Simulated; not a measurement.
Cr2O3:
```cif
data_Cr4O6
_chemical_formula_sum 'Cr4 O6'
_space_group_name_H-M_alt 'P 1'
_space_group_IT_number 1
_cell_length_a 5.41381
_cell_length_b 5.41381
_cell_length_c 5.41381
_cell_angle_alpha 54.263
_cell_angle_beta 54.263
_cell_angle_gamma 54.263
loop_
_space_group_symop_operation_xyz
  'x, y, z'
loop_
_atom_site_label
_atom_site_type_symbol
_atom_site_fract_x
_atom_site_fract_y
_atom_site_fract_z
_atom_site_occupancy
Cr1 Cr 0.65476 0.65476 0.65476 1
Cr2 Cr 0.34524 0.34524 0.34524 1
Cr3 Cr 0.84524 0.84524 0.84524 1
Cr4 Cr 0.15476 0.15476 0.15476 1
O1 O 0.06146 0.75000 0.43854 1
O2 O 0.93854 0.25000 0.56146 1
O3 O 0.75000 0.43854 0.06146 1
O4 O 0.25000 0.56146 0.93854 1
O5 O 0.43854 0.06146 0.75000 1
O6 O 0.56146 0.93854 0.25000 1
```
The run is spin-polarised.

This is the PBE-relaxed structure.

**Question.** All from PBE (plane waves, PAW), unless another level is named. Give the magnetic order.

**Answer.** antiferromagnetic.

Space group R-3c (corundum). Symmetry was held in the PBE relaxation, as lowered by the spin order. Spin order of the final state: antiferromagnetic, chosen from 5 collinear starts compared on coarse meshes (ties went to the first, and starts can fall back to one state), not a proven ground state. Textbook magnetic order: antiferromagnetic. No Hubbard U is applied.

Potentials: the later of the program's two PAW sets.
